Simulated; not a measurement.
Cr$_{2}$CF$_{2}$:
```yaml
crystal:
  lattice:
    - [3.03911, 0.00000, 0.00000]
    - [-1.51956, 2.63195, 0.00000]
    - [0.00000, 0.00000, 35.00000]
  atoms:
    - { symbol: F, position: [0.33333, 0.66667, 0.43682] }
    - { symbol: Cr, position: [0.66667, 0.33333, 0.47124] }
    - { symbol: C, position: [0.00000, 0.00000, 0.50000] }
    - { symbol: Cr, position: [0.33333, 0.66667, 0.52876] }
    - { symbol: F, position: [0.66667, 0.33333, 0.56318] }
```
The run is spin-polarised; directions of the spins, atom by atom: 0 ↓ 0 ↑ 0.
Free-standing layer in the xy plane with vacuum along z and no interaction between images.

Relaxed with PBE.

### Question
Tabulate the total density of states from plane-wave PAW PBE.

### Answer
States/eV per cell of 5 atoms, means over 0.25 eV bins, energy of the bin centre from the valence-band maximum.

| E (eV) | total |
|---|---|
| -7.87 | 0.00 |
| -7.62 | 0.00 |
| -7.37 | 0.00 |
| -7.12 | 0.06 |
| -6.87 | 1.29 |
| -6.62 | 2.23 |
| -6.37 | 3.33 |
| -6.12 | 7.89 |
| -5.87 | 7.43 |
| -5.62 | 6.90 |
| -5.37 | 11.65 |
| -5.12 | 5.95 |
| -4.87 | 1.27 |
| -4.62 | 0.00 |
| -4.37 | 0.56 |
| -4.12 | 3.39 |
| -3.87 | 4.03 |
| -3.62 | 2.57 |
| -3.37 | 2.76 |
| -3.12 | 3.57 |
| -2.87 | 7.01 |
| -2.62 | 0.11 |
| -2.37 | 0.00 |
| -2.12 | 0.00 |
| -1.87 | 0.00 |
| -1.62 | 1.16 |
| -1.37 | 1.99 |
| -1.12 | 3.73 |
| -0.87 | 2.62 |
| -0.62 | 2.11 |
| -0.37 | 3.51 |
| -0.12 | 8.88 |
| 0.13 | 0.00 |
| 0.38 | 0.00 |
| 0.63 | 0.00 |
| 0.88 | 0.00 |
| 1.13 | 2.25 |
| 1.38 | 4.10 |
| 1.63 | 6.31 |
| 1.88 | 6.04 |
| 2.13 | 4.32 |
| 2.38 | 3.71 |
| 2.63 | 5.73 |
| 2.88 | 1.04 |
| 3.13 | 4.00 |
| 3.38 | 2.49 |
| 3.63 | 0.00 |
| 3.88 | 0.95 |
| 4.13 | 3.40 |
| 4.38 | 0.95 |
| 4.63 | 2.63 |
| 4.88 | 2.16 |
| 5.13 | 2.52 |
| 5.38 | 1.47 |
| 5.63 | 1.22 |
| 5.88 | 1.35 |

Space group P-3m1 (M2XT2 MXene (fcc sites)-type). The layer was typed in or built on a layer type; whether it exists free-standing was not checked. Symmetry was held in the PBE relaxation, as lowered by the spin order; whether a distortion lowers the energy is not shown. Magnetic state: antiferromagnetic, chosen from 4 collinear starts compared on coarse meshes (ties went to the first, and starts can fall back to one state), not a proven ground state. No Hubbard U is applied.

Potentials: the later of the program's two PAW sets.
